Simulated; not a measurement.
In the unnamed program at the PBE level (PAW), Ga$_{2}$Pt in the fluorite or antifluorite type structure (Fm-3m) relaxes to a = 6.008 Å. Pt has 8 nearest neighbours from 2.60 Å (cubic). Against the elements it lies at -0.57 eV/atom, with no fitted shifts.

Electronic character: metallic (no gap).

The bulk modulus is 108 GPa.

The workflow started from an entry of the Crystallography Open Database (COD). Whether it is the stable phase at ambient conditions was not checked. Symmetry was held in the PBE relaxation; its stability against distortions is not shown here. The run is not spin-polarised. The references are the lowest solids computed at this level, not always the standard phases. Scalar-relativistic: spin–orbit coupling is off unless named, which matters more the heavier the elements.

Potentials: the later of the program's two PAW sets.
